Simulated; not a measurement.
SiO$_{2}$:
Space group P4₂/mnm (No. 136); a = 4.236 Å, b = 4.236 Å, c = 2.690 Å, α = 90.00°, β = 90.00°, γ = 90.00°

```csv
atom,site,symmetry,x,y,z
Si,2a,m.mm,0.0000,0.0000,0.0000
O,4f,m.2m,0.3070,0.3070,0.0000
```

Relaxed at zero pressure with DFT-PBE with PAW potentials.

Task: The volume is lowered by 6 % and shape and atoms relax at that volume. What pressure results, and how do the axes share the change?

Result: 18.9 GPa; a -2.5 %, b -2.5 %, c -1.2 %; the energy rises by 27 meV/atom.

Task: The gap sampled on the k-mesh is 5.04 eV before. And after?

Result: 6.00 eV.

Task: Give the new structure.

Result: 
Space group P4₂/mnm (No. 136); a = b = 4.132 Å, c = 2.658 Å, α = β = γ = 90.00°

| atom | site | symmetry | x | y | z |
|---|---|---|---|---|---|
| Si | 2a | m.mm | 0.0000 | 0.0000 | 0.0000 |
| O | 4f | m.2m | 0.3045 | 0.3045 | 0.0000 |

The phase is kept; no other phase was compared at this pressure.

Space group P4_2/mnm (rutile). This is a known high-pressure phase of the composition, computed here without temperature, first at zero pressure and then at 18.9 GPa. Symmetry was held in the PBE relaxation; its stability against distortions is not shown here.

Potentials: the later of the program's two PAW sets.
